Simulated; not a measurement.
PbSe, in the lowest among the structures calculated here: Fm-3m (No. 225), cF8, rock salt type; a = b = c = 6.101 Å, α = β = γ = 90.00°; Pb 4b (0.500, 0.500, 0.500); Se 4a (0.000, 0.000, 0.000). Level of theory: PBEsol (plane waves to 420 eV, PAW, scalar-relativistic). Element references, the lowest calculated here: Pb (Fm-3m), Se (P3₁21).

Estimate the formation energy of this Fm-3m form of PbSe from the elements that PBEsol returns for this input.

-0.53 eV/atom.

Static energies, no anion corrections, no zero-point energy. Values are rounded to 0.01 eV/atom. Spin-orbit coupling is missing from these energies, which matters for elements this heavy. The compounds carry no spin polarisation.
